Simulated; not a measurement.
In$_{2}$Se$_{3}$:
```yaml
crystal:
  lattice:
    - [3.39162, 1.95817, 0.00000]
    - [-3.39162, 1.95817, 0.00000]
    - [-0.00129, 0.00000, 9.17235]
  atoms:
    - { symbol: In, position: [0.33334, 0.66666, 0.19867] }
    - { symbol: In, position: [0.66666, 0.33334, 0.80133] }
    - { symbol: Se, position: [0.00000, 0.00000, 0.00000] }
    - { symbol: Se, position: [0.33323, 0.66677, 0.65581] }
    - { symbol: Se, position: [0.66677, 0.33323, 0.34419] }
```

Relaxed with LDA. Special points in fractions of this cell's reciprocal vectors: Γ (0.000, 0.000, 0.000); C (0.333, 0.333, 0.000); C2 (-0.333, 0.667, 0.000); Y2 (-0.500, 0.500, 0.000); M2 (-0.500, 0.500, 0.500); D (-0.333, 0.667, 0.500); D2 (0.333, 0.333, 0.500); A (0.000, 0.000, 0.500); L2 (0.000, 0.500, 0.500); V2 (0.000, 0.500, 0.000).

Problem. List the band energies nearest the Fermi level at these points for LDA in a plane-wave PAW code.

Solution. In eV from the Fermi level; about four levels below and three above (degenerate sets whole), none deeper than 8.9 eV; points with the same levels are listed once.

```json
[
 {"k": "Γ", "below": "-0.63 -0.63 -0.26 -0.26 -0.16", "above": "0.65 2.94 2.99"},
 {"k": "C", "below": "-3.28 -1.16 -1.16 -0.78", "above": "1.71 1.71 3.96"},
 {"k": "Y2", "below": "-1.40 -1.13 -0.72 -0.37", "above": "2.88 3.79 4.87"},
 {"k": "M2", "below": "-2.40 -1.81 -0.38 -0.19", "above": "0.45 2.08 3.23"},
 {"k": "D", "below": "-2.77 -1.89 -1.89 -1.30", "above": "2.46 2.46 5.27"},
 {"k": "A", "below": "-0.48 -0.48 -0.35 -0.35", "above": "2.19 2.43 2.86"},
 {"k": "L2", "below": "-2.40 -1.80 -0.38 -0.19", "above": "0.45 2.08 3.23"}
]
```

Space group P-3m1 (La2O3 or Ni2Al3 type). The workflow started from a Materials Project entry (that database holds measured and hypothetical structures alike); the Crystallography Open Database copy checked does not list it. COD files the formula under space group No. 160, 166, 169, 170. Whether it is the stable phase at ambient conditions was not checked. Symmetry was held in the LDA relaxation; whether a distortion lowers the energy is not shown. A crystal of weakly bound layers computed without a dispersion correction: the cell and the soft elastic constants depend strongly on that. Point labels and valley counts follow the cell and symmetry of the run, lower than the named group. Spin–orbit coupling is left out wherever it is not named.

Potentials: the earlier of the program's two PAW sets. The files were generated under PBE; for other functionals the program regenerates the frozen cores, and for LDA and PBEsol the local potential too.
